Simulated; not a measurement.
**ZrInSe₃: a first pass over candidate cells**

Level of theory: DFT PBE, scalar-relativistic, plane waves, PAW. The screen uses 420 eV, coarse Γ-centred meshes (up to 0.6 Å⁻¹ on the start cell), Gaussian smearing of 0.15 eV, tolerances of 0.08 eV/Å and 0.8 GPa and 16 steps at most, with the symmetry of each start kept. No spin polarisation. Energies are free energies per atom, good to about 0.1 eV/atom between metallic cells, end volumes are rough, and groups of ends are read at 0.1 Å.

The candidates are structure types from databases with the species swapped, cells proposed by chemical analogy and random cells on Wyckoff sites, with guessed sizes.

| # | made from | sites | V start (Å³/atom) |
| --- | --- | --- | --- |
| 1 | SrIn3Au cell (I4mm) | Zr 2a; In 2a; Se 4b, 2a | 26.5 |
| 2 | proposed by analogy (R-3) | Zr 6c; In 6c; Se 18f | 24.2 |
| 3 | RbPO3 cell (Cmcm) | Zr 4c; In 4c; Se 8g, 4a | 27.9 |
| 4 | random sites (P-62m) | Zr 1a; In 1b; Se 3f | 24.9 |
| 5 | random sites (Pm-3m) | Zr 1b; In 1a; Se 3c | 30.3 |
| 6 | random sites (P6/mmm) | Zr 1a; In 1b; Se 3g | 28.5 |
| 7 | KTlCl3 cell (Fm-3m) | Zr 8c; In 4b, 4a; Se 24e | 29.0 |
| 8 | proposed by analogy (P6_3/mmc) | Zr 2a; In 2d; Se 6h | 24.2 |
| 9 | proposed by analogy (Cmcm) | Zr 4a; In 4c; Se 4c, 8f | 24.2 |
| 10 | MnInF3 cell (P1) | Zr 1a; In 1a; Se 1a, 1a, 1a | 27.8 |
| 11 | proposed by analogy (R-3) | Zr 6c; In 6c; Se 18f | 27.5 |
| 12 | random sites (P2/m) | Zr 1g; In 1d; Se 1h, 2k | 25.6 |
| 13 | LaCoO3 cell (R-3c) | Zr 6a; In 6b; Se 18e | 20.6 |
| 14 | random sites (P6/mmm) | Zr 2c; In 2e; Se 2d, 1a, 3g | 26.1 |
| 15 | random sites (Cmmm) | Zr 2d; In 2a; Se 4i, 2c | 26.5 |
| 16 | BaTiO3 cell (P4/mmm) | Zr 1a; In 1d; Se 1c, 2e | 20.8 |
| 17 | proposed by analogy (R3m) | Zr 3a; In 3a; Se 3a, 3a, 3a | 24.3 |
| 18 | TlGeBr3 cell (Cm) | Zr 2a; In 2a; Se 4b, 2a | 28.3 |
| 19 | random sites (Cmmm) | Zr 2b; In 2a; Se 4e, 2d | 29.8 |
| 20 | EuGa3Pd cell (Cmcm) | Zr 4c; In 4c; Se 4c, 8e | 24.6 |
| 21 | random sites (P4mm) | Zr 1b; In 1a; Se 2c, 1a | 25.6 |
| 22 | proposed by analogy (R3m) | Zr 3a; In 3a; Se 3a, 3a, 3a | 25.0 |

Task: What does the screen give?

Result: The lowest end has space group R-3 (No. 148) and 26.7 Å³/atom; only candidate 2 reaches it. The lowest start before relaxing, candidate 22, ends close behind. 4 other ends lie within 0.1 eV/atom of it, so the top isn't resolved yet.

| # | E start (eV/atom) | E end (eV/atom) | end group | V end (Å³/atom) | finished | same end as |
| --- | --- | --- | --- | --- | --- | --- |
| 2 | 0.12 | 0.00 | R-3 | 26.7 | yes | - |
| 11 | 0.07 | 0.00 | R-3 | 28.4 | yes | - |
| 22 | 0.06 | 0.01 | R3m | 27.6 | yes | - |
| 17 | 0.22 | 0.03 | R3m | 26.3 | yes | - |
| 9 | 0.11 | 0.06 | Cmcm | 25.6 | yes | - |
| 8 | 0.34 | 0.23 | P6_3/mmc | 29.0 | yes | - |
| 20 | 0.50 | 0.25 | Cmcm | 30.0 | yes | - |
| 10 | 0.29 | 0.25 | Cm | 29.4 | yes | - |
| 18 | 1.26 | 0.33 | Cm | 33.1 | stopped early | - |
| 5 | 0.36 | 0.36 | Pm-3m | 30.3 | yes | - |
| 13 | 1.41 | 0.39 | R-3c | 27.9 | yes | - |
| 21 | 1.51 | 0.45 | P4mm | 29.4 | stopped early | - |
| 3 | 10.09 | 0.62 | Cmcm | 39.3 | stopped early | - |
| 12 | 0.96 | 0.66 | P2/m | 31.1 | yes | - |
| 1 | 1.38 | 0.70 | I4mm | 33.1 | yes | - |
| 4 | 1.49 | 0.76 | P6/mmm | 33.5 | yes | - |
| 19 | 1.41 | 0.83 | P4/mmm | 31.9 | yes | - |
| 15 | 2.35 | 1.13 | Cmmm | 27.1 | yes | - |
| 16 | 1.65 | 1.20 | Pm-3m | 27.5 | yes | - |
| 7 | 1.42 | 1.27 | Pm-3m | 27.8 | yes | 16 |
| 6 | 2.20 | 1.74 | P6/mmm | 33.0 | yes | - |
| 14 | 5.03 | 2.15 | P6/mmm | 45.2 | yes | - |

Energies count from the lowest end; groups are read at 0.1 Å. Cells stopped early, at the step cap or the time limit, are upper bounds. Ends are matched loosely, so a merged end can be a slightly distorted copy, and ends listed apart can be strained forms of one structure.

No dispersion correction is applied, so the spacing and binding between layers, chains or molecules are poorly described (R-3 at 28.4 Å³/atom, R3m at 27.6 Å³/atom, R3m at 26.3 Å³/atom), and this can change margins and order among such cells. A magnetic state wasn't ruled out in cells without spin, among them R3m at 27.6 Å³/atom, R3m at 26.3 Å³/atom. The runs shown took about 45 CPU minutes on Intel(R) Xeon(R) Processor @ 2.50GHz (Skylake/Cascade Lake), a shared host. Some candidate types were left out of the draw beforehand, so a known form may be missing.
